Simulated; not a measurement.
Monolayer Pt (flat square-type, P4/mmm in the vacuum cell, 1 atoms) under equal strain ε along x and y, atoms relaxed, the unnamed program at the PBE level (PAW). Strained cells keep size and symmetry, so buckling is not allowed; words on stability below refer to the unstrained layer.

| ε (%) | tension xx (N/m) |
|---|---|
| -4 | -9.97 |
| -2 | ? |
| 0 | 0.00 |
| 2 | 3.19 |
| 4 | 5.50 |

**Question.** Fit the shown tensions and predict the withheld one.

**Answer.** A parabola gives σ = -0.05 + 192.9ε + (-1370)ε² N/m, whose slope estimates C11 + C12. At ε = -0.02 that is -4.46 N/m. The run itself gave -4.29 N/m.

The layer was typed in or built on a layer type; whether it exists free-standing was not checked. It is flat by the symmetry kept. The PBE relaxation kept the symmetry of its start; whether a distortion lowers the energy is not shown. The workflow began spin-polarised and lost its moments. The strained layers were run without moments. The cell computed holds one atom, so no antiferromagnetic order was within reach. Spin–orbit coupling is left out wherever it is not named.

Potentials: the later of the program's two PAW sets.
